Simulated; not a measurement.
Input:

ScPd3N:
```
CELL_PARAMETERS angstrom
      4.14391     0.00000     0.00000
      0.00000     4.14391     0.00000
      0.00000     0.00000     4.14391
ATOMIC_POSITIONS crystal
  Sc 0.00000 0.00000 0.00000
  Pd 0.00000 0.50000 0.50000
  Pd 0.50000 0.00000 0.50000
  Pd 0.50000 0.50000 0.00000
  N  0.50000 0.50000 0.50000
```

This is the PBEsol-relaxed structure.

### Question
All from PBEsol in a plane-wave PAW code, unless another level is named. Estimate the Young's modulus.

### Answer
91.4 GPa.

### Question
Next, the highest zone-centre frequency?

### Answer
49.9 meV.

### Question
What about the elastic constants (relaxed ions, GPa)?

### Answer
C11 = 298, C12 = 124, C44 = 14.1.

Space group Pm-3m (anti-perovskite). The start of the workflow was typed in or built on a structure type; neither database checked (COD, Materials Project) lists it. Whether it is the stable phase at ambient conditions was not checked. The cell was relaxed with PBEsol under the symmetry of its start; phonons show weakly imaginary modes. No spin polarisation was allowed. As this level gives no gap, shear constants depend on the k-mesh and smearing (Fermi–Dirac, 0.1 eV here).

Potentials: the earlier of the program's two PAW sets. The files were generated under PBE; for other functionals the program regenerates the frozen cores, and for LDA and PBEsol the local potential too.
